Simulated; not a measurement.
SnGe in space group Pmma (No. 51; Ge on 2e, Sn on 2f) at seven volumes, DFT-PBEsol with PAW potentials, shape and atoms relaxed at each. One row is withheld.

```json
[
 {"V (Å³/atom)": "26.080", "P (GPa)": "6.03"},
 {"V (Å³/atom)": "26.940", "P (GPa)": "?"},
 {"V (Å³/atom)": "27.800", "P (GPa)": "1.67"},
 {"V (Å³/atom)": "28.660", "P (GPa)": "0.00"},
 {"V (Å³/atom)": "29.520", "P (GPa)": "-1.40"},
 {"V (Å³/atom)": "30.379", "P (GPa)": "-2.58"},
 {"V (Å³/atom)": "31.239", "P (GPa)": "-3.57"}
]
```

Fit the shown pressures and predict the withheld one.

P = (3/2)B₀(x^(7/2) − x^(5/2))[1 + (3/4)(B′ − 4)(x − 1)] with x = (V₀/V)^(2/3). Least squares on the six rows gives V₀ = 28.660 Å³/atom, B₀ = 50.9 GPa, B′ = 4.80. At V = 26.940, x = 1.0421 and P = 3.66 GPa. The run itself gave 3.66 GPa.

The start of the workflow was typed in or built on a structure type; neither database checked (COD, Materials Project) lists it. Whether it is the stable phase at ambient conditions was not checked. Symmetry was held in the PBEsol relaxation; whether a distortion lowers the energy is not shown. Scalar-relativistic: spin–orbit coupling is off unless named, which matters more the heavier the elements.

Potentials: the earlier of the program's two PAW sets. The files were generated under PBE; for other functionals the program regenerates the frozen cores, and for LDA and PBEsol the local potential too.
